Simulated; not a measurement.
The relaxed structure here is a generated cell of TiB2: the first start was made by a random draw of sites in a space group, and the end was not matched to a known phase here, so it may be hypothetical. Known forms of TiB2 include space group No. 191.

The end point of a relaxation of TiB₂. Space group P4/mmm (No. 123). Method: PBE (plane waves to 420 eV, PAW, scalar-relativistic).

```xyz
3
Lattice="2.9521 0.0000 0.0000 0.0000 2.9521 0.0000 0.0000 0.0000 3.4814" Properties=species:S:1:pos:R:3 pbc="T T T"
B      0.0000     1.4760     1.7407
B      1.4760     0.0000     1.7407
Ti     0.0000     0.0000     0.0000
```

| Quantity | Result |
|---|---|
| Volume per atom | 10.11 Å³ |
| Band gap | no gap (metallic) |
| Density of states at the Fermi level | about 0.40 states/eV/atom (0.05 eV Fermi–Dirac broadening, 16×16×13 k-mesh) |
| Shortest distances | B–B 2.09 Å; B–Ti 2.28 Å; Ti–Ti 2.95 Å |
| k-mesh | 16×16×13 |

Band energies at high-symmetry points (eV from the Fermi level; labels of this space group; no spin-orbit coupling), from −5 eV up to 2.1 eV:

```tsv
point	energies
Γ	-1.46 -1.12 -1.04 -0.12 -0.12
X	-2.25 -0.55 1.23
M	-3.77 -3.77 -1.51 -1.51
Z	-1.91 -1.91 -1.32 1.59
R	-2.55 -1.40 -0.09
A	-4.30 -4.10 -0.75 0.76 0.76
```

No spin polarisation in the result.

The run could not lose the symmetry of its start: the end is stationary, and may be a saddle point rather than a minimum.

All atoms sit on sites fixed by symmetry, so only the cell could relax.
